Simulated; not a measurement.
Input file for the program:

Input:
```yaml
crystal:
  lattice:
    - [2.9129535826, 0.0, 0.0]
    - [0.0, 2.9129535826, 0.0]
    - [0.0, 0.0, 2.9129535826]
  atoms:
    - { symbol: Ru, position: [0.0, 0.0, 0.0] }
    - { symbol: Si, position: [0.5, 0.5, 0.5] }
kpoints:
  mp_grid: { grid: [14, 14, 14] }
  band_path:
    path:
      - [[0.0, 0.0, 0.0], [0.0, 0.5, 0.0], [0.5, 0.5, 0.0], [0.0, 0.0, 0.0], [0.5, 0.5, 0.5], [0.0, 0.5, 0.0]]  # Γ-X-M-Γ-R-X
      - [[0.5, 0.5, 0.5], [0.5, 0.5, 0.0]]  # R-M
    npoints: 18
hamiltonian:
  xc: r2scan
  pseudopotentials: { kind: paw }
scf:
  n_extra_bands: 8
  convergence: { dr2_threshold: 0.0000000001 }
  occupations: { method: gaussian, width: 0.05 }
checkpoint: { write: metal.run }
output:
  forces: true
  stress: true
  eigenvalues: true
  cutoff_correction: 700 eV
  dos:
    e_range: [-15.0, 12.0]
    de: 0.05
    nscf_kmesh: { grid: [21, 21, 21] }
    projected: { site_lists: { cell: [Ru, Si] } }
```

Output (shortened):

```
Pseudopotential: Ru, paw, valence charge 16
Pseudopotential: Si, paw, valence charge 4
Functional definition: r2SCAN
Crystal: 2 atoms, lattice volume = 24.717 Å³
Basis set: ecut = 500 eV, 619 PW (Γ), exchange–correlation on 96×96×96 points (64 copies of the dense FFT grid, shifted against one another)
Bands: 18, of which v1, the nominal top of the filled ones, is band 10 counted from 1 (9 counted from 0)
Symmetry: 48 space group operations
Space group: Pm-3m (ITA 221), of the structure as read, at distance tolerance 2.9e-5 Å
k-points: 120 of 2744
SCF iter   1: F=—  HF=-6531.056473 eV  |F-HF|=—  |Δ(HF+E_count)|=         —  Δρ=9.02e-3  dr2=1.15e-2  dr2_τ=2.50e-2  ethr=1.77e-3  ⟨swp⟩=5.3  Hψ=11691  notcnv=0  defer=7
preconditioner: auto → none
SCF iter   2: F=—  HF=-6531.072620 eV  |F-HF|=—  |Δ(HF+E_count)|=   1.61e-2  Δρ=5.68e-3  dr2=5.61e-3  dr2_τ=8.05e-5  ethr=5.75e-5  ⟨swp⟩=2.0  Hψ=4893  notcnv=0  defer=315
SCF iter   3: F=—  HF=-6531.072254 eV  |F-HF|=—  |Δ(HF+E_count)|=   3.66e-4  Δρ=2.92e-3  dr2=3.18e-3  dr2_τ=2.24e-4  ethr=2.81e-5  ⟨swp⟩=2.0  Hψ=3288  notcnv=0  defer=315
SCF iter   4: F=—  HF=-6531.071641 eV  |F-HF|=—  |Δ(HF+E_count)|=   6.12e-4  Δρ=1.26e-3  dr2=3.90e-4  dr2_τ=4.66e-5  ethr=1.59e-5  ⟨swp⟩=2.4  Hψ=2596  notcnv=0  defer=315
SCF iter   5: F=—  HF=-6531.071573 eV  |F-HF|=—  |Δ(HF+E_count)|=   6.86e-5  Δρ=2.41e-4  dr2=1.61e-5  dr2_τ=3.08e-7  ethr=1.95e-6  ⟨swp⟩=2.1  Hψ=2656  notcnv=0  defer=315
SCF iter   6: F=—  HF=-6531.071572 eV  |F-HF|=—  |Δ(HF+E_count)|=   1.19e-6  Δρ=2.69e-5  dr2=1.40e-7  dr2_τ=2.16e-8  ethr=8.06e-8  ⟨swp⟩=2.4  Hψ=2543  notcnv=0  defer=315
SCF iter   7: F=—  HF=-6531.071571 eV  |F-HF|=—  |Δ(HF+E_count)|=   5.66e-7  Δρ=2.41e-6  dr2=7.45e-10  dr2_τ=2.48e-10  ethr=6.98e-10  ⟨swp⟩=2.2  Hψ=2938  notcnv=0  defer=315
SCF iter   8: F=-6531.071571 eV  HF=-6531.071571 eV  |F-HF|=9.09e-12  |Δ(HF+E_count)|=   1.16e-9  Δρ=3.80e-7  dr2=2.54e-11  dr2_τ=3.39e-12  ethr=1.00e-12  ⟨swp⟩=8.9  Hψ=9281  notcnv=0
SCF 1 converged in 8 iterations: F = -6531.071571 eV  dr2 = 2.54e-11
NSCF: frozen V_eff on 110 k-points
NSCF: frozen V_eff on 286 k-points
SCF converged after 8 iterations
Free energy (F): -6531.071571 eV
Harris-Foulkes:  -6531.071571 eV  (|F-HF|=9.09e-12)
Internal energy: -6531.071059 eV  (E = F + TS)
E sigma→0 (E₀):  -6531.071315 eV
Entropy (-TS):   -0.000512 eV (-0.256 meV/atom)
Estimated correction to a cutoff of 700 eV: -0.002520 eV
Fermi energy:    19.783127 eV
--- Per-component energies (eV) ---
  E_band       = -81.894832
  E_kinetic    = 563.234925
  E_local      = -1643.907783  (includes V_loc(G=0)·N_el)
  E_nonlocal   = 366.880319
  E_hartree    = 582.337657
  E_xc         = -239.020749
  E_vxc        = -322.338854  (∫ρ·V_xc dr)
  E_paw        = -3999.009073  (= ΣΔE_a)
  E_vpaw       = -231.890789  (= ΣTr[D̂ρ^β])
  E_aug_tail   = 0.000105  (compensation charges beyond the density's cutoff)
  E_vtau       = 21.452144  (kinetic-family band-sum trace: ∫τ·v_τ [+ j·A + Jᵃ·Aᵃ] dr)
  E_ewald      = -2161.199072
  E_core_change = -0.387389  (= ΣΔE_core)
  E_smearing   = -0.000512  (= −TS)
  E_closure    =  0.000000  (closes the sum)
  Σ components = -6531.071571   (vs F -6531.071571, Δ=0.00e0)
  [band-id]    e_kinetic+e_local+e_nonlocal+2·e_hartree+e_vxc+e_vpaw+e_augmentation_tail+e_vtau = -81.894620   (vs E_band -81.894832, Δ=2.12e-4)
--- Forces (eV/Å), atoms counted from 1 ---
  atom   1  Ru     0.00000000     0.00000000     0.00000000
  atom   2  Si     0.00000000     0.00000000     0.00000000
  max |Σ_I F_I| component: 0.0 eV/Å
--- Stress (GPa, compression-positive) ---
        0.000330       0.000000       0.000000
        0.000000       0.000330       0.000000
        0.000000       0.000000       0.000330
  P = ⅓ Tr σ = 0.0003 GPa (0.003 kbar)
--- Band table (eV; the first three rows and the last of 120) ---
  k-point 0: bands = ["-55.4487", "-24.5954", "-24.5954", "-24.5954", "5.7113", "14.2889", "14.2889", "18.6591", "18.6591", "18.6591", "22.5035", "22.5035", "22.5035", "29.4681", "29.4681", "32.3764", "39.2827", "39.2827"]
  k-point 1: bands = ["-55.4474", "-24.6111", "-24.5940", "-24.5940", "5.8173", "14.2946", "14.3338", "18.4356", "18.4356", "18.6758", "22.1207", "22.8030", "22.8030", "29.1999", "29.7905", "32.7151", "38.4372", "38.4372"]
  k-point 2: bands = ["-55.4439", "-24.6549", "-24.5901", "-24.5901", "6.1308", "14.2570", "14.4635", "17.9242", "17.9242", "18.7230", "21.3182", "23.5458", "23.5458", "28.5037", "30.3351", "33.8354", "36.9886", "36.9886"]
  k-point 119: bands = ["-55.3740", "-24.8231", "-24.8231", "-24.8231", "12.0614", "12.0614", "12.0614", "16.6008", "20.5779", "20.5779", "22.5650", "22.5650", "22.5650", "26.4139", "26.4139", "26.4139", "32.4473", "43.8689"]
```

Cost: very roughly 14 core-seconds on shared cores.

A made-up cell: these elements were put on the sites of a structure type; the Crystallography Open Database copy checked does not list it. Whether it is the stable phase at ambient conditions was not checked. The r²SCAN relaxation kept the symmetry of its start; whether a distortion lowers the energy is not shown. The run is not spin-polarised. Spin–orbit coupling is left out wherever it is not named.

Potentials: the later of the program's two PAW sets.

The program is a plane-wave DFT code.
